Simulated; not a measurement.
NaF (rock salt, space group No. 225) under volume change, DFT-HSE06 with PAW potentials, scaled uniformly.

```tsv
V (Å³/atom)	E − E(relaxed) (meV/atom)	P (GPa)	gap on the k-mesh (eV)
11.347	18.6	5.81	9.06
11.721	7.8	3.54	8.85
12.095	1.9	1.63	8.65
12.469	0.0	0.02	8.47
12.843	1.6	-1.34	8.29
13.217	6.1	-2.48	8.13
13.591	13.1	-3.46	7.98
```

Q: What does a third-order Birch–Murnaghan fit give for V₀, B₀ and B′?

A: V₀ = 12.47 Å³/atom, B₀ = 49.2 GPa, B′ = 4.6.

Q: How does the gap respond to pressure near equilibrium?

A: dE_g/d ln V ≈ -6.0 eV, so dE_g/dP = −(dE_g/d ln V)/B₀ ≈ 120 meV/GPa (for the gap sampled on this mesh).

Space group Fm-3m (rock salt). The HSE06 relaxation kept the symmetry of its start.

Potentials: the earlier of the program's two PAW sets. The files were generated under PBE; for other functionals the program regenerates the frozen cores, and for LDA and PBEsol the local potential too.
